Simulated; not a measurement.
AlRu:
Space group Pm-3m (No. 221); a = 2.9538 Å, b = 2.9538 Å, c = 2.9538 Å, α = 90.00°, β = 90.00°, γ = 90.00°

```csv
atom,site,symmetry,x,y,z
Al,1a,m-3m,0.0000,0.0000,0.0000
Ru,1b,m-3m,0.5000,0.5000,0.5000
```

Relaxed with LDA.

Question: Decompose the optical modes at the zone centre into irreducible representations, and say which are infrared and Raman allowed.

Answer: Point group m-3m: Γ_opt = T1u. Infrared: T1u. Raman: none.

Question: Assign frequencies (DFPT, LDA (plane waves, PAW)).

Answer: T1u 325 cm⁻¹.

The cell was relaxed with LDA under the symmetry of its start. The run is not spin-polarised. As this level gives no gap, phonon frequencies hold no LO–TO term and depend on the k-mesh and smearing (Fermi–Dirac, 0.1 eV here).

Potentials: the earlier of the program's two PAW sets. The files were generated under PBE; for other functionals the program regenerates the frozen cores, and for LDA and PBEsol the local potential too.
